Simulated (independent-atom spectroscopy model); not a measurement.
Calculated for a thin film: kinematic factor at the mean atomic weight, Rutherford cross section in the laboratory frame with L'Ecuyer screening, area = atoms × cross section. Energy loss, isotope splitting and nuclear resonances are left out, resolution is ideal, and atoms about as light as the ion give no peak. Conditions: 2 MeV ⁴He ions, scattering angle 165°.

**Question.** Which composition gives this spectrum?

```csv
energy (keV),relative intensity
1040,1.6
1138,4.5
1811,100.0
```

In this model the signal per atom, relative to the largest, is 0.0327 for the peak at 1040, 0.0451 for the peak at 1138, 1.00 for the peak at 1811.

A. Tb₂MgSi₂
B. Tb₃Mg₂Si₂
C. Tb₂MgSi₄
D. Tb₂MgSi

**Answer.** A. Assignments: 1040 Mg, 1138 Si, 1811 Tb. Intensity over signal per atom gives Mg 1.6/0.0327 ≈ 50, Si 4.5/0.0451 ≈ 100, Tb 100.0/1.00 ≈ 100, in the ratio 1 : 2 : 2.
